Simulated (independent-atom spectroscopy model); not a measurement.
X-ray reflectivity of BN / Si

Simulated: specular X-ray reflectivity by Parratt recursion with Névot-Croce roughness and Henke factors; no beam divergence or background; θ is the grazing angle of incidence, not 2θ. Photon energy 10000 eV; layers from the top.

```
layer  density (g/cm³)  thickness (nm)  roughness of its top (nm)
   BN              2.1            7.15                       0.75
   Si             2.33       substrate                       0.99
```

```tsv
θ (°)	log₁₀ R
0.1	0.00
0.15	-0.01
0.2	-0.97
0.25	-1.82
0.3	-2.31
0.35	-2.59
0.4	-2.78
0.45	-2.95
0.5	-3.13
0.55	-3.35
0.6	-3.59
0.65	-3.84
0.7	-4.10
0.75	-4.32
0.8	-4.48
0.85	-4.61
0.9	-4.72
0.95	-4.84
1	-4.99
1.05	-5.16
1.1	-5.36
1.15	-5.56
1.2	-5.76
1.25	-5.93
1.3	-6.09
1.35	-6.23
1.4	-6.37
1.45	-6.53
1.5	-6.69
1.55	-6.87
1.6	-7.06
1.65	-7.26
1.7	-7.45
1.75	-7.64
1.8	-7.81
1.85	-7.99
1.9	-8.17
1.95	-8.36
2	-8.55
2.05	-8.75
2.1	-8.96
```

The reflectivity stays below one half from 0.2° on. Away from its ends the grid shows no minima deeper than 0.02 in log₁₀ R, and log₁₀ R is -9.0 at 2.1°.
